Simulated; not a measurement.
**zincblende-structured CuAs**

Computed with an electronic-structure code (plane waves, PAW, 420 eV cutoff): PBE, scalar-relativistic, no spin polarisation, 12×12×12 k-mesh, Gaussian smearing of 0.05 eV; PAW files: the program's generated set soft_2.

```
Cu As
1.0
     0.00000    2.72552    2.72552
     2.72552    0.00000    2.72552
     2.72552    2.72552    0.00000
Cu As
1 1
Direct
  0.00000 0.00000 0.00000
  0.25000 0.25000 0.25000
```

The cell came from substitution into a structure type; whether the compound takes it is for experiment to say.

The cell above was scaled in volume, its shape and atoms being fixed by the lattice's symmetry. Energies are counted from the cell above.

```tsv
V (Å³/atom)	ΔE (meV/atom)	P from the stress (GPa)
19.133	15.41	4.74
19.437	7.83	3.28
19.842	1.83	1.53
20.246	0.00	-0.01
20.651	1.82	-1.37
21.056	6.84	-2.58
21.664	19.70	-4.18
22.271	38.17	-5.54
```

Problem. Do the energies and the pressures agree? Compare −ΔE/ΔV between neighbouring points (1 meV/Å³ = 0.1602 GPa) with the mean of their pressures.

Solution. 
| interval (Å³/atom) | −ΔE/ΔV (GPa) | mean P (GPa) |
| --- | --- | --- |
| 19.13 to 19.44 | 4.0 | 4.0 |
| 19.44 to 19.84 | 2.4 | 2.4 |
| 19.84 to 20.25 | 0.7 | 0.8 |
| 20.25 to 20.65 | -0.7 | -0.7 |
| 20.65 to 21.06 | -2.0 | -2.0 |
| 21.06 to 21.66 | -3.4 | -3.4 |
| 21.66 to 22.27 | -4.9 | -4.9 |
They differ by 0.04 GPa at most.

Problem. What do the two routes give for V0, B0 and B0′?

Solution. A third-order Birch–Murnaghan fit of the energies: V0 = 20.24 Å³/atom, B0 = 73 GPa, B0′ = 4.9. A polynomial of P in ln V, with B = −dP/d ln V at P = 0: V0 = 20.25 Å³/atom, B0 = 72 GPa, B0′ = 5.1.

B0·V0 = 72.6 GPa × 20.24 Å³ = 9.17 eV/atom sets the scale: near the minimum ΔE ≈ ½ B0 V0 x², with x = V/V0 − 1, and a pressure of 0.7 GPa squeezes the volume by about 1 %. At the ends of the curve: x = −5.5 % predicts 13.8 meV/atom and the run gives 15.4; x = +10.0 % predicts 46.0 meV/atom and the run gives 38.2. The lopsidedness is anharmonic: atoms resist being pushed together more than being pulled apart. The run is a metal.

Cost: 8 of the runs behind this (PBE single point; inputs of 2 atoms) took 0.87 to 9.9 s of wall time each (median 0.92 s), on 2 threads of AMD EPYC 9R45 (Zen 5). Launch command: `dft run input.yaml --threads 2 --pin off --max-ram 2662MiB --backend cpu --events-out ev --progress --plain --runs-dir out`. The hosts were shared, and the program was a development build.
